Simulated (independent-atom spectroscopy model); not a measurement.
## X-ray reflectivity of InP / Si

Simulated: specular X-ray reflectivity by Parratt recursion with Névot-Croce roughness and Henke factors; no beam divergence or background; θ is the grazing angle of incidence, not 2θ. Photon energy 8047.8 eV; layers from the top.

```csv
layer,density (g/cm³),thickness (nm),roughness of its top (nm)
InP,4.62,2.56,0.33
Si,2.33,substrate,0.11
```

```csv
θ (°),log₁₀ R
0.1,-0.03
0.15,-0.04
0.2,-0.08
0.25,-0.75
0.3,-1.17
0.35,-1.44
0.4,-1.64
0.45,-1.81
0.5,-1.95
0.55,-2.08
0.6,-2.20
0.65,-2.32
0.7,-2.42
0.75,-2.53
0.8,-2.64
0.85,-2.74
0.9,-2.84
0.95,-2.95
1,-3.06
1.05,-3.16
1.1,-3.28
1.15,-3.39
1.2,-3.51
1.25,-3.64
1.3,-3.77
1.35,-3.91
1.4,-4.05
1.45,-4.21
1.5,-4.38
1.55,-4.56
1.6,-4.75
1.65,-4.96
1.7,-5.15
1.75,-5.31
1.8,-5.39
1.85,-5.38
1.9,-5.32
1.95,-5.23
2,-5.16
2.05,-5.10
2.1,-5.05
2.15,-5.01
2.2,-4.99
2.25,-4.97
2.3,-4.97
2.35,-4.97
2.4,-4.99
2.45,-5.01
2.5,-5.03
2.55,-5.07
```

The reflectivity stays below one half from 0.25° on. Away from its ends the grid shows 1 minimum deeper than 0.02 in log₁₀ R, and log₁₀ R is -5.1 at 2.55°.
